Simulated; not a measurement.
ZrO2:
Space group Pca2₁ (No. 29); a = 5.287 Å, b = 5.072 Å, c = 5.098 Å, α = β = γ = 90.00°

| atom | site | symmetry | x | y | z |
|---|---|---|---|---|---|
| Zr | 4a | 1 | 0.4695 | 0.7336 | 0.2488 |
| O | 4a | 1 | 0.2708 | 0.4637 | 0.0001 |
| O | 4a | 1 | 0.6341 | 0.0677 | 0.1071 |

Relaxed with r²SCAN.

### Question
Tabulate the valence density and the electron localisation function along the shortest Zr–Zr contact (3.45 Å), r²SCAN (plane waves, PAW).

### Answer


| distance from Zr (Å) | density (e/Å³) | ELF |
|---|---|---|
| 0.34 | 4.27 | 0.57 |
| 0.52 | 3.65 | 0.78 |
| 0.69 | 2.25 | 0.78 |
| 0.86 | 1.05 | 0.57 |
| 1.03 | 0.44 | 0.18 |
| 1.21 | 0.24 | 0.06 |
| 1.38 | 0.19 | 0.06 |
| 1.55 | 0.18 | 0.08 |
| 1.72 | 0.17 | 0.08 |
| 1.90 | 0.17 | 0.08 |
| 2.07 | 0.18 | 0.06 |
| 2.24 | 0.23 | 0.06 |
| 2.41 | 0.43 | 0.19 |
| 2.59 | 1.05 | 0.58 |
| 2.76 | 2.25 | 0.79 |
| 2.93 | 3.65 | 0.78 |
| 3.10 | 4.27 | 0.57 |

The density is the valence pseudo-density with augmentation charge, so density and ELF within about 1 Å of a nucleus are not all-electron values.

Space group Pca2_1. The cell was relaxed with r²SCAN under the symmetry of its start. No spin polarisation was allowed.

Potentials: the earlier of the program's two PAW sets. The files were generated under PBE; for other functionals the program regenerates the frozen cores, and for LDA and PBEsol the local potential too.
